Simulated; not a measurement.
# BaLiF3: start and end of a relaxation

The guess for BaLiF3 was made by a generator: random cell by space group and Wyckoff sites (P4/mmm, No. 123). The dimensions are guesses.

start.cif

```cif
data_structure
_symmetry_space_group_name_H-M 'P 1'
_symmetry_Int_Tables_number 1
_cell_length_a 3.8691
_cell_length_b 3.8691
_cell_length_c 4.9675
_cell_angle_alpha 90.000
_cell_angle_beta 90.000
_cell_angle_gamma 90.000
_cell_volume 74.36
loop_
_atom_site_label
_atom_site_type_symbol
_atom_site_fract_x
_atom_site_fract_y
_atom_site_fract_z
_atom_site_occupancy
Ba1 Ba 0.00000 0.00000 0.00000 1
Li1 Li 0.50000 0.50000 0.50000 1
F1 F 0.00000 0.00000 0.61520 1
F2 F 0.00000 0.00000 0.38480 1
F3 F 0.50000 0.50000 0.00000 1
```

These are results of DFT PBE, scalar-relativistic, plane waves, PAW, not measurements. Cutoff 420 eV, Gaussian smearing, Γ-centred meshes. Cell and atoms relax first on a coarse mesh and then on a converged one. In between, the cell is made exact in the group found at 0.06 Å. The steps can't lower the symmetry of their start.

end.cif

```cif
data_structure
_symmetry_space_group_name_H-M 'P 1'
_symmetry_Int_Tables_number 1
_cell_length_a 3.6877
_cell_length_b 3.6877
_cell_length_c 7.5827
_cell_angle_alpha 90.000
_cell_angle_beta 90.000
_cell_angle_gamma 90.000
_cell_volume 103.12
loop_
_atom_site_label
_atom_site_type_symbol
_atom_site_fract_x
_atom_site_fract_y
_atom_site_fract_z
_atom_site_occupancy
Ba1 Ba 0.00000 0.00000 0.00000 1
Li1 Li 0.50000 0.50000 0.50000 1
F1 F 0.00000 0.00000 0.67813 1
F2 F 0.00000 0.00000 0.32187 1
F3 F 0.50000 0.50000 0.00000 1
```

The symmetry stays P4/mmm (No. 123). The volume per atom grows by 38.7 %, from 14.9 to 20.6 Å³. The shortest distance goes from 1.14 Å (F–F) to 2.44 Å (Ba–F). The ratio c/a of the conventional cell changes by a factor of 1.60. The energy falls by about 3.9 eV/atom (the start's value is from the coarse mesh).

```json
{
 "Volume per atom": "20.6 Å³",
 "Density": "3.2 g/cm³",
 "Energy over the elements": "−2.911 eV/atom",
 "Gap on the 6×6×4 mesh of the 5-atom cell": "3.78 eV"
}
```

The zero of energy is the elements' standard structures at the same level (F₂ as a molecule); no fitted shifts are applied. 

The last run used Gaussian smearing of 0.02 eV. Weakly bound directions are ill-defined at this level, which has no dispersion term. Kohn–Sham gaps at this level usually fall short of measured ones. A later test with randomly moved atoms led to a structure 577 meV/atom lower, so this end is a saddle point or a shallow minimum. In all, the 4 runs took 79 s on 1 thread of Arm Neoverse V2, with other jobs on the host.
